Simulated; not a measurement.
The cell below belongs to a search over invented structures; it isn't taken from experiment.

Input and command of a plane-wave DFT calculation:

```yaml
crystal:
  lattice:
    - [3.03167891, -3.58128902, 0.0]
    - [3.03167891, 3.58128902, 0.0]
    - [0.0, 0.0, 7.1822697]
  atoms:
    - { symbol: Hf, position: [0.0, 0.0, 0.0] }
    - { symbol: Br, position: [0.0, 0.0, 0.34756283] }
    - { symbol: Br, position: [0.0, 0.0, 0.65243717] }
    - { symbol: Br, position: [0.0, 0.5, 0.0] }
    - { symbol: Br, position: [0.5, 0.0, 0.0] }
basis:
  ecutwfc: 420
kpoints:
  mp_grid: { grid: [3, 3, 2] }
hamiltonian:
  xc: pbe
scf:
  occupations: { method: gaussian, width: 0.15 }
  lower_state_search: "off"
output:
  forces: true
  stress: true
  eigenvalues: true
relax:
  adjacent_minimum: "off"
  f_tol: 0.08
  max_steps: 16
  cell: { stress_tol: 0.8 }
```

```bash
dft run input.yaml --threads 1 --pin off --max-ram 2560MiB --backend cpu --events-out ev --progress --plain --runs-dir out
```

Processor: Intel(R) Xeon(R) Processor @ 2.50GHz (Skylake/Cascade Lake), 1 thread, on a host shared with other jobs.

Problem. How long does it run, and how much memory does it take?

Solution. About 83 s, peak memory 0.47 GiB. It solves 33 bands at 8 k points (after reduction by symmetry) with about 4901 plane waves (on the last cell), in 62 SCF iterations over 9 ionic steps.
